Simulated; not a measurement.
Given:

LaC₂:
```yaml
crystal:
  lattice:
    - [-1.97551, 1.97551, 3.28789]
    - [1.97551, -1.97551, 3.28789]
    - [1.97551, 1.97551, -3.28789]
  atoms:
    - { symbol: La, position: [0.00000, 0.00000, 0.00000] }
    - { symbol: C, position: [0.40156, 0.40156, 0.00000] }
    - { symbol: C, position: [0.59844, 0.59844, 0.00000] }
```

This is the PBE-relaxed structure.

Task: All from the unnamed program at the PBE level (PAW), unless another level is named. Give the electronic character.

Result: metallic (no gap).

Task: Give the formation energy from the elements (no fitted shifts).

Result: -0.16 eV/atom.

Task: Give the density of states at the Fermi level.

Result: 0.35 states/eV per atom (mean over ±0.08 eV).

Space group I4/mmm (MoSi2 or CaC2 type). The workflow started from an entry of the Crystallography Open Database (COD). Its standing as an ambient phase is unchecked. The PBE relaxation kept the symmetry of its start; its stability against distortions is not shown here. The references are the lowest solids computed at this level, not always the standard phases. Scalar-relativistic: spin–orbit coupling is off unless named, which matters more the heavier the elements.

Potentials: the later of the program's two PAW sets.
